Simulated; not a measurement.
In HSE06 (plane waves, PAW), BaF2 in the hexagonal phase (P6_3/mmc; Ba on 2c, F on 2a, F on 2d) relaxes to a = 4.391 Å, c = 6.181 Å. F on 2a has 6 nearest neighbours from 2.97 Å (octahedral).

The Kohn–Sham gap is 8.18 eV (indirect). The valence maximum lies at Γ and the conduction minimum at K (2 equivalent valleys).

An equation-of-state fit gives a bulk modulus of 46.6 GPa.

The first step of the workflow began from a Materials Project structure, measured or hypothetical; the Crystallography Open Database copy checked does not list it. It is not the phase usual at ambient conditions (space group No. 225). Symmetry was held in the HSE06 relaxation; its stability against distortions is not shown here. The hybrid was solved on a coarse mesh, the path and, where they were found, the r²SCAN edge points; its band edges are the extreme levels among these. Scalar-relativistic: spin–orbit coupling is off unless named, which matters more the heavier the elements.

Potentials: the later of the program's two PAW sets.
